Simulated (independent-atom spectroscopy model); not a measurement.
## Angle-resolved photoemission from 0.69 nm MoS₂ on GaAs

Simulated: angle-resolved photoelectron peak ratio of a uniform film on a substrate, with effective attenuation lengths from TPP-2M inelastic mean free paths (nominal band gaps) corrected for elastic scattering by the single-scattering albedo, Dirac-Hartree-Slater cross sections, magic-angle geometry in the dipole approximation. Angles are from the surface normal. Film MoS₂ (4.63 g/cm³) on GaAs (5.32 g/cm³), photon energy 1486.7 eV, peaks Mo 3p3/2 (film) and Ga 2p3/2 (substrate).

Attenuation lengths: 1.83 nm for the film peak in the film, 0.771 nm for the substrate peak in the film and 0.826 nm in the substrate.

The ratio is R = R∞·[1 − exp(−d/(L_f cos θ))]/exp(−d/(L_s cos θ)), with L_f and L_s the first two lengths and R∞ = 0.4910 the ratio of the bulk signals, which holds the third.

```csv
emission angle (°),film/substrate ratio
0,0.377
10,0.387
20,0.420
30,0.487
40,0.613
45,0.719
50,0.876
55,1.13
```
